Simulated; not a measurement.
# antifluorite-structured Pa2N

Level of theory: DFT, PBEsol, scalar-relativistic, collinear spin; plane waves to 420 eV with PAW datasets, Γ-centred 10×10×10 mesh, 0.05 eV Gaussian smearing; PAW files: the program's generated set soft_2.

```xyz
3
Lattice="0.0000 2.9467 2.9467 2.9467 0.0000 2.9467 2.9467 2.9467 0.0000" Properties=species:S:1:pos:R:3 pbc="T T T"
Pa    1.4733    1.4733    1.4733
Pa    4.4200    4.4200    4.4200
N     0.0000    0.0000    0.0000
```

The start was a prototype's sites filled with these elements, not a measured cell.

Magnetic state: non-magnetic, site spin moments none.

The cell has space group Fm-3m (read at 0.01 Å). In it the stress is -0.12, -0.12, -0.12, 0.00, 0.00, 0.00 GPa and the largest force component 0.000 eV/Å. Each change below starts from this cell, without further relaxation. Stress is in GPa, positive in compression, in the order xx, yy, zz, yz, xz, xy; energies are counted from the cell above and are free energies with the smearing's entropy, which match forces and stress in a metal.

Q: What happens when atom 3 (N) is moved by 0.12 Å along z?

A: The energy changes by 24.1 meV per cell, and the force on it along the shift is -0.394 eV/Å (−F/u = 3.28 eV/Å²). Stress: 0.67, 0.67, 0.67, 0.00, 0.00, 0.00.
```tsv
atom	Fx (eV/Å)	Fy	Fz
Pa1	0.000	0.000	0.197
Pa2	0.000	0.000	0.197
N3	0.000	0.000	-0.394
```
In a harmonic crystal the energy would rise by −½F·u = ½ × 3.28 × 0.12² eV = 23.6 meV, which matches.

Q: What stress follows from an engineering strain of -1 % in yz, atoms carried along?

A: -0.08, -0.11, -0.11, -0.61, 0.00, 0.00 GPa; the energy changes by -1.1 meV per cell.
```
atom  Fx (eV/Å)     Fy     Fz
 Pa1     -0.020  0.000  0.000
 Pa2      0.020  0.000  0.000
  N3      0.000  0.000  0.000
```
The stress changes with the wrong sign for a stable crystal (a clamped-atom constant of about -61 GPa), so the cell is unstable against this strain on this mesh; in a metal a finer mesh can change the sign.

For elements this heavy, spin–orbit coupling would shift levels and gaps; it isn't included here. The starting moments died out; a magnetic state reached from other starts isn't excluded.

Timing: 3 timed runs behind this (inputs of 3 atoms) took 9 to 19 s of wall time each, on 4 threads (processor not recorded). The program was a development build.
